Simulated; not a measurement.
According to the unnamed program at the PBE level (PAW), B2O3 in the trigonal phase (P3_121; B on 6c, O on 6c, O on 3a) relaxes to a = 4.404 Å, c = 8.894 Å. B has 3 nearest neighbours from 1.37 Å (trigonal planar); O on 6c has 2 nearest neighbours from 1.38 Å (bent); O on 3a has 2 nearest neighbours from 1.37 Å (bent). Against the elements it lies at -2.35 eV/atom, with no fitted shifts.

It is gapped at this level: 6.29 eV (indirect).

The workflow started from a Materials Project entry (that database holds measured and hypothetical structures alike); the Crystallography Open Database files this formula in space group No. 152, but the cells were not matched. Whether it is the stable phase at ambient conditions was not checked. The cell was relaxed with PBE under the symmetry of its start; whether a distortion lowers the energy is not shown. The references are the lowest solids computed at this level, not always the standard phases (solids in place of the gases).

Potentials: the earlier of the program's two PAW sets.
